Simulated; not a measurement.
Al$_{2}$ZnTe$_{4}$ (I-4), relaxed with HSE06 (plane waves, PAW): a = 6.049 Å, b = 6.049 Å, c = 11.880 Å, α = 90.00°, β = 90.00°, γ = 90.00°.

- gap (eV) = 2.53

The same phase is relaxed and computed with PBEsol in the same code. What are the cell and these values now?

a = 5.962 Å, b = 5.962 Å, c = 11.776 Å, α = 90.00°, β = 90.00°, γ = 90.00°.

* **gap (eV)**: 1.56

Standing as an ambient phase not checked: Al2ZnTe4, I-4 (Al on 2d, Al on 2b, Zn on 2a, Te on 8g). All cells were relaxed under the symmetry of their starts (and spin orders); stability against distortions was not tested throughout. Spin–orbit coupling is left out wherever it is not named.

Potentials: the later of the program's two PAW sets.

The program is a plane-wave DFT code.
